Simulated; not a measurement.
**Calculated with an electronic-structure code: InH, relaxation**

input.yaml:

```yaml
crystal:
  lattice:
    - [0.0, 2.565644, 2.565644]
    - [2.565644, 0.0, 2.565644]
    - [2.565644, 2.565644, 0.0]
  atoms:
    - { symbol: In, position: [0.0, 0.0, 0.0] }
    - { symbol: H, position: [0.5, 0.5, 0.5] }
  symmetry: { tolerance: 0.0003 }
kpoints:
  mp_grid: { grid: [11, 11, 11], shift: [0, 0, 0] }
magnetization:
  spin_polarized: false
scf:
  occupations: { method: fermi_dirac }
  lower_state_search: "off"
hamiltonian:
  pseudopotentials: { kind: paw }
  xc: pbe
basis:
  ecutwfc: 420
  fft_grid_basis: typed
relax:
  max_steps: 60
  cell: { p_target: 0.0 }
output:
  forces: true
  stress: true
  eigenvalues: true
  bader: true
  populations: true
  elf: true
  write_potential: true
  volumetric_format: npy
  dos:
    e_range: [-12, 8]
    de: 0.05
    projected: { site_lists: { H: [H], In: [In] } }
checkpoint:
  read: saved_state
```

The command:

```bash
dft run input.yaml --threads 2 --pin off --max-ram 3584MiB --backend cpu --events-out ev --progress --plain --runs-dir out
```

Origin of the cell: a known structure type with other elements, at an estimated volume, so it need not be a known compound.

The smearing width isn't typed, so it takes its default of 0.1 eV.

The saved state is a converged single point of the same cell.

Steps («new basis» is an SCF on plane waves selected anew at the same cell):

```
step  ΔF (meV/atom)  max force component (eV/Å)  P (GPa)  volume (Å³)  SCF iterations   step was
   1            0.0                       0.000    -1.67        33.78               5   accepted
   2           -5.9                       0.000     0.28        31.58               5   accepted
   3           -5.9                       0.000    -0.04        31.88               4   accepted
   4           -5.5                       0.000    -0.06        31.88               5  new basis
   5           -5.5                       0.000     0.00        31.82               3   accepted
   6           -5.5                       0.000     0.00        31.82               4  new basis
```

Before:

Space group Fm-3m (No. 225); the run's cell has a = 3.628 Å, b = 3.628 Å, c = 3.628 Å, α = 60.00°, β = 60.00°, γ = 60.00°. Shortest distances: H–In 2.57 Å.

After:

Space group Fm-3m (No. 225); the run's cell has a = 3.557 Å, b = 3.557 Å, c = 3.557 Å, α = 60.00°, β = 60.00°, γ = 60.00°. Shortest distances: H–In 2.52 Å, In–In 3.56 Å, H–H 3.56 Å.

```
CELL_PARAMETERS angstrom
0.00000 2.51510 2.51510
2.51510 0.00000 2.51510
2.51510 2.51510 0.00000
ATOMIC_POSITIONS crystal
In 0.00000 0.00000 0.00000
H 0.50000 0.50000 0.50000
```

```yaml
Free_energy_lowered_by: 5.5 meV/atom
Volume_change: -5.79 %
Final_pressure: 0.00 GPa
Relaxation_steps_listed: 6
Gap_on_the_mesh: none (metal)
```

Caveats: the relaxation held the start's symmetry, so the end may be a saddle point.

The run took 10 s on 2 threads of Arm Neoverse V1 (shared host), peak memory 0.3 GiB, from a saved density.
